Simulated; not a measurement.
Problem. YNi2P2 in space group I4/mmm (No. 139; Y on 2a, Ni on 4d, P on 4e) is relaxed with the unnamed program at the PBE level (PAW). What lattice parameters of the conventional cell result?

Solution. a = 3.879 Å, c = 9.413 Å.

Problem. Give the free coordinates with the occupied sites.

Solution. In one choice of origin and axes:

| atom | site | symmetry | x | y | z |
|---|---|---|---|---|---|
| Y | 2a | 4/mmm | 0.0000 | 0.0000 | 0.0000 |
| Ni | 4d | -4m2 | 0.0000 | 0.5000 | 0.2500 |
| P | 4e | 4mm | 0.0000 | 0.0000 | 0.3764 |

Problem. Is it a metal or does it have a gap at this level?

Solution. No gap at this level.

The first step of the workflow began from a Materials Project structure, measured or hypothetical; the Crystallography Open Database files this formula in space group No. 139, but the cells were not matched. Its standing as an ambient phase is unchecked. Symmetry was held in the PBE relaxation; of distortions, only those at the zone centre were tested. The run is not spin-polarised. Scalar-relativistic: spin–orbit coupling is off unless named, which matters more the heavier the elements.

Potentials: the later of the program's two PAW sets.
